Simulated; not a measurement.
### Question
Each is relaxed and computed with plane-wave PAW PBE. Which is the only metal?
A) SiGe, Pmma (Si on 2e, Si on 2f, Ge on 2e, Ge on 2f)
B) GeSe, wurtzite type, strongly flattened along c on relaxation (a 4.79 Å, c 5.86 Å)
C) GeS2, R-3m (Ge on 3a, S on 6c)
D) YGe2, Fddd (Ge on 16f, Y on 8a)

### Answer
D, YGe2, Fddd (Ge on 16f, Y on 8a). YGe2: metal; GeS2: gap 0.67 eV (indirect); GeSe: gap 0.91 eV (indirect); SiGe: gap 0.37 eV (indirect). Constructed cells (a structure type filled with these elements, in neither database checked): YGe2, Fddd (Ge on 16f, Y on 8a); GeS2, R-3m (Ge on 3a, S on 6c); GeSe, wurtzite. Typed or built starts, not in the databases checked: SiGe, Pmma (Si on 2e, Si on 2f, Ge on 2e, Ge on 2f). Not the usual ambient phase: GeSe, wurtzite; GeS2, R-3m (ambient GeS2 is built of GeS4 tetrahedra). Weakly bound layers, chains or molecules computed without a dispersion correction, so cells and soft constants are ill determined: GeS2, R-3m (Ge on 3a, S on 6c). All cells were relaxed under the symmetry of their starts (and spin orders); stability against distortions was not tested throughout. Rows with no word on spin ran without spin polarisation. Spin–orbit coupling is left out wherever it is not named.

Potentials: the later of the program's two PAW sets.
